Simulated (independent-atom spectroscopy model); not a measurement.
## X-ray reflectivity of W / Ru / CoSi₂ / Al₂O₃

Simulated: specular X-ray reflectivity by Parratt recursion with Névot-Croce roughness and Henke factors; no beam divergence or background; θ is the grazing angle of incidence, not 2θ. Photon energy 8047.8 eV; layers from the top.

| layer | density (g/cm³) | thickness (nm) | roughness of its top (nm) |
| --- | --- | --- | --- |
| W | 17.38 | 5.85 | 0.4 |
| Ru | 10.74 | 30.6 | 0.37 |
| CoSi₂ | 4.42 | 3.89 | 0.41 |
| Al₂O₃ | 3.95 | substrate | 0.28 |

| θ (°) | log₁₀ R |
| --- | --- |
| 0.07 | -0.01 |
| 0.09 | -0.01 |
| 0.11 | -0.02 |
| 0.13 | -0.02 |
| 0.15 | -0.02 |
| 0.17 | -0.03 |
| 0.19 | -0.03 |
| 0.21 | -0.03 |
| 0.23 | -0.04 |
| 0.25 | -0.04 |
| 0.27 | -0.05 |
| 0.29 | -0.05 |
| 0.31 | -0.06 |
| 0.33 | -0.06 |
| 0.35 | -0.07 |
| 0.37 | -0.08 |
| 0.39 | -0.09 |
| 0.41 | -0.11 |
| 0.43 | -0.14 |
| 0.45 | -0.20 |
| 0.47 | -0.27 |
| 0.49 | -0.34 |
| 0.51 | -0.46 |
| 0.53 | -0.46 |
| 0.55 | -0.53 |
| 0.57 | -0.69 |
| 0.59 | -0.77 |
| 0.61 | -0.76 |
| 0.63 | -0.83 |
| 0.65 | -1.03 |
| 0.67 | -1.19 |
| 0.69 | -1.18 |
| 0.71 | -1.19 |
| 0.73 | -1.33 |
| 0.75 | -1.61 |
| 0.77 | -1.78 |
| 0.79 | -1.72 |
| 0.81 | -1.71 |
| 0.83 | -1.89 |
| 0.85 | -2.26 |
| 0.87 | -2.46 |
| 0.89 | -2.23 |
| 0.91 | -2.15 |
| 0.93 | -2.31 |
| 0.95 | -2.68 |
| 0.97 | -2.74 |
| 0.99 | -2.40 |
| 1.01 | -2.26 |
| 1.03 | -2.33 |
| 1.05 | -2.58 |
| 1.07 | -2.72 |
| 1.09 | -2.49 |
| 1.11 | -2.31 |
| 1.13 | -2.29 |
| 1.15 | -2.44 |
| 1.17 | -2.67 |
| 1.19 | -2.70 |
| 1.21 | -2.51 |
| 1.23 | -2.41 |
| 1.25 | -2.46 |

The reflectivity stays below one half from 0.49° on. Away from its ends the grid shows 5 minima deeper than 0.02 in log₁₀ R, and log₁₀ R is -2.5 at 1.25°.
